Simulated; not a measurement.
Computed with an electronic-structure code (plane waves, PAW, 420 eV cutoff): PBE with spin–orbit coupling, two-component spinors, 10×10×10 k-mesh, Gaussian smearing of 0.05 eV. The datasets are the program's generated set soft_2.

The calculation on XAg, where X is one element, gave:

```yaml
Space_group: Pm-3m (No. 221)
Conventional_cell: a = 3.683 Å, b = 3.683 Å, c = 3.683 Å, α = 90.00°, β = 90.00°, γ = 90.00°
Volume: 24.99 Å³/atom
Band_gap: zero (metallic)
Density_of_states_at_the_Fermi_level: 0.84 states/(eV·atom)
Magnetic_state: ferromagnetic (the only order tried)
Site_spin_moments: X 5.83 μB
Spin_moment_of_the_cell: 6.73 μB
Orbital_moment: On the X open shell the spin moment is 6.44 μB and the orbital moment 0.33 μB, parallel to it, 6.77 μB net (projected on atomic orbitals, along the moments' axis)
f_electrons_orthogonalised_atomic_orbitals: X 7.19
Bulk_modulus_Birch–Murnaghan: 60 GPa
Pressure_derivative_B0′: 4.2
```

Spin axis [001].

Sites: X on 1a, Ag on 1b.

Problem. Which element is X?
A. Ra
B. Cm
C. Ac
D. Pa

Solution. B. X is Cm, so the compound is CmAg.

The start was a prototype's sites filled with these elements, not a measured cell.

Without a U the 5f levels of Cm lie too near the Fermi level, so their share of the states there, and what hangs on it, is overstated. Site moments are of spin, integrated over Gaussian weights of 0.5 Å, which gives about a tenth less on f atoms than spheres do. Only parallel moments were tried, so the real magnetic order may be another.

The open shells may stand above their lowest state.

Time and hardware: 6 of the runs behind this (inputs of 2 atoms) took 96 s to 1.9 min of wall time each (median 98 s), on 4 threads (processor not recorded). The program was a development build.
